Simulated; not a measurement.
NbC₂:
```xyz
3
Lattice="-1.5786 1.5786 2.9304 1.5786 -1.5786 2.9304 1.5786 1.5786 -2.9304" Properties=species:S:1:pos:R:3 pbc="T T T"
Nb     0.0000     0.0000     0.0000
C      0.0000     0.0000     3.6140
C      0.0000     0.0000     2.2468
```

Relaxed with PBEsol. Special points in fractions of this cell's reciprocal vectors: Γ (0.000, 0.000, 0.000); X (0.000, 0.000, 0.500); P (0.250, 0.250, 0.250); N (0.000, 0.500, 0.000); M (0.500, 0.500, -0.500); S (0.323, 0.677, -0.323); S0 (-0.323, 0.323, 0.323); R (-0.145, 0.145, 0.500); G (0.500, 0.500, -0.145).

Q: List the band energies nearest the Fermi level at these points for plane-wave PAW PBEsol with spin–orbit coupling.

A: In eV from the Fermi level; about four levels below and three above (degenerate sets whole), none deeper than 8.9 eV; points with the same levels are listed once.

```
k                                below                above
-  -----------------------------------  -------------------
Γ  -2.91 -2.91 -2.91 -2.91 -2.85 -2.85  0.52 0.52 2.17 2.17
X              -4.14 -4.14 -0.84 -0.84  2.87 2.87 3.05 3.05
P              -2.50 -2.50 -2.47 -2.47  2.97 2.97 3.09 3.09
N              -6.47 -6.47 -4.47 -4.47  0.58 0.58 0.97 0.97
M              -3.80 -3.80 -2.92 -2.92  0.90 0.90 1.02 1.02
S              -6.16 -6.16 -4.37 -4.37  0.52 0.52 1.15 1.15
R              -3.09 -3.09 -0.52 -0.52  2.21 2.21 3.65 3.65
```

Space group I4/mmm (MoSi2 or CaC2 type). The start of the workflow was typed in or built on a structure type; neither database checked (COD, Materials Project) lists it. Whether it is the stable phase at ambient conditions was not checked. Symmetry was held in the PBEsol relaxation; of distortions, only those at the zone centre were tested. The run is not spin-polarised. The volume moved by -30 % from the start of the relaxation. Its formation energy is positive at this level, so the cell may be metastable or incomplete.

Potentials: the earlier of the program's two PAW sets. The files were generated under PBE; for other functionals the program regenerates the frozen cores, and for LDA and PBEsol the local potential too.
